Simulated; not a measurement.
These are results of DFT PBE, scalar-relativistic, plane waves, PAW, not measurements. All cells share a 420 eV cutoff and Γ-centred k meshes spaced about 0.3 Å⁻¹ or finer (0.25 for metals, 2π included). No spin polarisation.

A search for Li4SiN2 relaxed 26 candidates briefly (structure types from databases with the species swapped, cells proposed by chemical analogy and random cells on Wyckoff sites, of up to 14 atoms) and refined the best few, then tested the leader with random kicks and phonons.

The zero of energy is the elements' standard structures at the same level (N₂ as a molecule); no fitted shifts are applied.

**Question.** Which structure came out lowest?

**Answer.** Space group Cm (No. 8), monoclinic, a = 9.432 Å, b = 3.849 Å, c = 6.009 Å, β = 122.6°. Around Li on its first site lie 2 N at 1.90–1.96 Å and 1 Si at 2.61 Å; Li on its second site is surrounded by 2 N at 2.08–2.11 Å and 1 Si at 2.43 Å; Li on its third site has 3 N at 2.01–2.09 Å; Si is surrounded by 2 N at 1.70–1.71 Å, 1 Li at 2.43 Å and 1 Li at 2.61 Å; around N on its first site lie 1 Si at 1.71 Å and 5 Li at 1.96–2.08 Å; 2 more sites not described. It came from a cell proposed by chemical analogy (R-3m), after a further fall when its atoms were moved at random. Its energy over the elements is −0.559 eV/atom, and it has a gap of 0.77 eV on the mesh. Its phonons show no mode under −5 cm⁻¹ on the q points computed, but dip to 20i cm⁻¹ between them, so its stability is open. With its atoms moved at random it came back.

```cif
data_structure
_symmetry_space_group_name_H-M 'P 1'
_symmetry_Int_Tables_number 1
_cell_length_a 5.0935
_cell_length_b 5.0935
_cell_length_c 6.0088
_cell_angle_alpha 119.913
_cell_angle_beta 119.913
_cell_angle_gamma 44.398
_cell_volume 91.90
loop_
_atom_site_label
_atom_site_type_symbol
_atom_site_fract_x
_atom_site_fract_y
_atom_site_fract_z
_atom_site_occupancy
Li1 Li 0.12435 0.12435 0.56186 1
Li2 Li 0.30142 0.30142 0.08429 1
Li3 Li 0.80104 0.80104 0.44761 1
Li4 Li 0.46281 0.46281 0.68850 1
Si1 Si 0.03869 0.03869 0.06940 1
N1 N 0.23112 0.23112 0.35843 1
N2 N 0.04200 0.04200 0.78990 1
```

It is the lowest that this search found, not a proven ground state; larger cells weren't tried, and a mixture of other phases may lie lower. Kohn–Sham gaps at this level usually fall short of measured ones. The runs of the search kept here took about 140 CPU minutes on Intel(R) Xeon(R) 6975P-C (Granite Rapids), a shared host. Some structure types and database cells were kept out of the candidates from the start, so a known form may be missing.
